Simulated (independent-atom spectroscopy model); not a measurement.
Model calculation of the angle-resolved photoelectron peak ratio of a uniform film on a substrate, with effective attenuation lengths from TPP-2M inelastic mean free paths (nominal band gaps) corrected for elastic scattering by the single-scattering albedo, Dirac-Hartree-Slater cross sections, magic-angle geometry in the dipole approximation. Angles are from the surface normal. Film MgO (3.22 g/cm³) on GaN (6.15 g/cm³), photon energy 9251.7 eV, peaks Mg 1s (film) and Ga 2s (substrate).

Attenuation lengths: 13.3 nm for the film peak in the film, 13.3 nm for the substrate peak in the film and 9.61 nm in the substrate.

**Question.** The model is R = R∞·[1 − exp(−d/(L_f cos θ))]/exp(−d/(L_s cos θ)), with L_f and L_s the lengths of the film and substrate peaks in the film, and R∞ = 0.6744 the ratio of the two bulk signals. How thick is the film?

```
emission angle (°)  film/substrate ratio
                 0                0.0376
                10                0.0382
                20                0.0401
                30                0.0436
                40                0.0495
                45                0.0538
                50                0.0594
                55                0.0669
```

**Answer.** d = 0.72 nm. At normal emission 1 − exp(−d/L_f) = 0.0528 and exp(−d/L_s) = 0.947, which gives R ≈ 0.0376.
